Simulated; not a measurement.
**Zr2CuSb3 squeezed and stretched**

A database entry relaxed whole under r2SCAN (P-4m2):

```
Zr Cu Sb
1.0
     3.92088    0.00000    0.00000
     0.00000    3.92088    0.00000
     0.00000    0.00000    8.65239
Zr Cu Sb
2 1 3
Cartesian
  0.0000 1.9604 6.3758
  1.9604 0.0000 2.2766
  0.0000 0.0000 0.0000
  1.9604 1.9604 0.0000
  0.0000 1.9604 3.2686
  1.9604 0.0000 5.3838
```

The cell was scaled uniformly, its shape held, and the atoms relaxed at each volume with plane-wave PAW DFT (r2SCAN, 500 eV, 9×9×4 Γ-centred mesh, fermi-dirac occupations of width 0.100 eV; no spin, no spin-orbit coupling). One row is withheld.

```json
{"volume (Å³/atom)": "20.839", "energy over the lowest (meV/atom)": "27.8", "pressure (GPa)": "7.00"}
{"volume (Å³/atom)": "21.282", "energy over the lowest (meV/atom)": "12.1", "pressure (GPa)": "4.43"}
{"volume (Å³/atom)": "21.726", "energy over the lowest (meV/atom)": "3.0", "pressure (GPa)": "2.13"}
{"volume (Å³/atom)": "22.169", "energy over the lowest (meV/atom)": "0.0", "pressure (GPa)": "0.07"}
{"volume (Å³/atom)": "22.613", "energy over the lowest (meV/atom)": "?", "pressure (GPa)": "?"}
{"volume (Å³/atom)": "23.056", "energy over the lowest (meV/atom)": "9.7", "pressure (GPa)": "-3.44"}
{"volume (Å³/atom)": "23.499", "energy over the lowest (meV/atom)": "21.4", "pressure (GPa)": "-4.93"}
```

Problem. Fit the pressures of the other rows to the third-order Birch-Murnaghan form.

Solution. With f = [(V₀/V)^(2/3) − 1]/2 and P = 3B₀f(1 + 2f)^(5/2)[1 + 3(B₀′ − 4)f/2], least squares gives V₀ = 22.19 Å³ an atom, B₀ = 97.3 GPa and B₀′ = 4.4; the rows miss the fit by less than 0.01 GPa. The slope of the energies differs from these pressures by less than 0.05 GPa.

Problem. What does the withheld row hold?

Solution. The fit gives -1.78 GPa at 22.613 Å³; the run gave -1.78 GPa and 2.4 meV an atom.

Caveats: the shape of the cell was held, so B₀ is an upper bound where the axes differ in stiffness; 0 K, fixed nuclei; the symmetry was kept, and this need not be the phase that is stable at 0 K; one mesh for all volumes; pressure is positive in compression.

Run times: 8 timed runs behind this (inputs of 6 atoms) needed 1.9 to 2.7 min of wall time each (median 2.3 min), on 2 threads of Intel Xeon Platinum 8375C (Ice Lake). Launch command: `dft run input.yaml --threads 2 --pin off --max-ram 5632MiB --backend cpu --events-out ev --progress --plain --runs-dir out`. The hosts were shared with other jobs. The program was a development build.
